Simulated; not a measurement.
A generated cell, not matched to a known phase here, of ZnGa: Pmmm (No. 47), oP8; a = 2.7669 Å, b = 5.8521 Å, c = 7.8663 Å, α = 90.00°, β = 90.00°, γ = 90.00°; Ga 2r (0.000, 0.500, 0.266); Zn 2p (0.500, 0.235, 0.500); Zn 2q (0.000, 0.000, 0.260); Ga 2o (0.500, 0.246, 0.000). The numbers are results of r2SCAN (plane waves to 500 eV, PAW, scalar-relativistic), not measurements. Element references, the lowest calculated here: Zn (P6₃/mmc), Ga (Cmce).

Total energies (eV/atom, σ → 0; comparable only within this code, potentials and settings):

```
phase         E (eV/atom)
------------  -----------
ZnGa (Pmmm)     -3557.875
Zn (P6₃/mmc)    -3325.669
Ga (Cmce)       -3790.269
```

Question: What is the formation energy of this Pmmm form of ZnGa from the elements?

Answer: E_f = -3557.875 − [1 × (-3325.669) + 1 × (-3790.269)] / 2 = 0.09 eV/atom (0.2 eV per formula unit).

Question: How does this cell stand against the other phases calculated?

Answer: It lies 0.09 eV/atom above their hull: ZnGa → Ga + Zn (Ga Cmce, Zn P6₃/mmc) releases that much. A lower structure of this composition may exist.

Hull of the energies calculated here, no anion corrections, zero temperature, no zero-point energy; an uncalculated phase could lie lower. Values are rounded to 0.01 eV/atom. Not shown to be the ambient phase of their composition (a lower form may be missing, and a cell relaxed within its start's symmetry can be a saddle point): ZnGa (Pmmm). The compounds carry no spin polarisation.
